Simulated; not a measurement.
ZrS2:
```xyz
3
Lattice="3.6858 0.0000 0.0000 -1.8429 3.1920 0.0000 0.0000 0.0000 6.7663" Properties=species:S:1:pos:R:3 pbc="T T T"
Zr     0.0000     0.0000     0.0000
S      1.8429     1.0640     5.3181
S      0.0000     2.1280     1.4482
```

This is the PBE-relaxed structure.

Question: All from the unnamed program at the PBE level (PAW), unless another level is named. Estimate the smallest direct gap on the standard path.

Answer: 1.69 eV.

Question: What about the band gap?

Answer: 1.14 eV (indirect).

Question: What about the formation energy from the elements (no fitted shifts)?

Answer: -1.57 eV/atom.

Question: And the conduction-band minimum?

Answer: at L (3 equivalent valleys).

Question: And the valence-band maximum?

Answer: at Γ.

Space group P-3m1 (CdI2 type). The PBE relaxation kept the symmetry of its start. No spin polarisation was allowed. The volume lies over 15 % above that of the usual cell of this phase: another minimum, or an error of the functional. A crystal of weakly bound layers computed without a dispersion correction: the cell and the soft elastic constants depend strongly on that. The references are the lowest solids computed at this level, not always the standard phases. Spin–orbit coupling is left out wherever it is not named.

Potentials: the earlier of the program's two PAW sets.
